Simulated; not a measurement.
InP:
```cif
data_In4P4
_chemical_formula_sum 'In4 P4'
_space_group_name_H-M_alt 'P63mc'
_space_group_IT_number 186
_space_group_name_Hall 'P 6c -2c'
_cell_length_a 4.15257
_cell_length_b 4.15257
_cell_length_c 13.59703
_cell_angle_alpha 90.000
_cell_angle_beta 90.000
_cell_angle_gamma 120.000
loop_
_atom_site_label
_atom_site_type_symbol
_atom_site_symmetry_multiplicity
_atom_site_Wyckoff_symbol
_atom_site_fract_x
_atom_site_fract_y
_atom_site_fract_z
_atom_site_occupancy
In1 In 2 b 0.66667 0.33333 0.00000 1
P1 P 2 b 0.66667 0.33333 0.18771 1
In2 In 2 a 0.00000 0.00000 0.25012 1
P2 P 2 a 0.00000 0.00000 0.43717 1
```

Relaxed with PBEsol. Plane-wave PAW PBEsol gives a gap of 0.60 eV.

### Question
What gap does HSE06 give on the same cell (PAW)?

### Answer
1.48 eV, 0.88 eV more. The hybrid was solved on a coarser mesh and at special points; its gap is the smallest among all of these.

Cost on shared cores: the PBEsol run (SCF on a 8×8×2 mesh, then bands and DOS) very roughly 3 core-minutes, the HSE06 run (SCF on 5×5×2, then a few points) very roughly 4 core-minutes; the tasks are unlike.

Space group P6_3mc. The start of the workflow was typed in or built on a structure type; the Crystallography Open Database copy checked does not list it. It is not the phase usual at ambient conditions (space group No. 216). Symmetry was held in the PBEsol relaxation; whether a distortion lowers the energy is not shown. Scalar-relativistic: spin–orbit coupling is off unless named, which matters more the heavier the elements.

Potentials: the earlier of the program's two PAW sets. The files were generated under PBE; for other functionals the program regenerates the frozen cores, and for LDA and PBEsol the local potential too.
